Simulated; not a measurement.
How far is this GaSb2 from the hull?

Theory: DFT PBE, scalar-relativistic, plane waves, PAW. All cells share a 420 eV cutoff and Γ-centred k meshes spaced at most about 0.3 Å⁻¹ (about 0.25 or finer for metals, 2π included). No spin polarisation.

Energies over the elements count from the elements' standard structures at the same level, with no fitted energy shifts.

Temperature and zero-point effects are left out. Spin–orbit coupling, which can matter for Sb, is left out.

The competitors are the elements and 3 reference phases of this chemical system (from databases or known types: Ga3Sb, GaSb, GaSb3), relaxed at the same level; other known phases may be missing.

The candidate was reached from: FeSi2 type (P4/mmm).

```
CELL_PARAMETERS angstrom
3.16730 0.00000 0.00000
0.00000 3.16730 0.00000
0.00000 0.00000 7.99147
ATOMIC_POSITIONS crystal
Ga 0.00000 0.00000 0.00000
Sb 0.50000 0.50000 0.30839
Sb 0.50000 0.50000 0.69161
```

Question: Where does it stand against these competitors?

Answer: Not stable. Its formation energy is 0.105 eV/atom. The lowest competing mixture at this composition is this:

| phase | space group | source | share of atoms | ΔE_f (eV/atom) |
| --- | --- | --- | --- | --- |
| Sb | - | element | 0.3333 | -0.0015 |
| GaSb | F-43m (No. 216) | COD | 0.6667 | -0.166 |

The lowest database cell of Sb (-0.0015) lies slightly below the reference, hence the non-zero entry.

The mixture lies at -0.111 eV/atom, and the candidate lies 0.22 eV/atom above it. The candidate matches no cell in the subsets of the Crystallography Open Database and the Materials Project at hand. A phase this far over the hull is unlikely to be made.
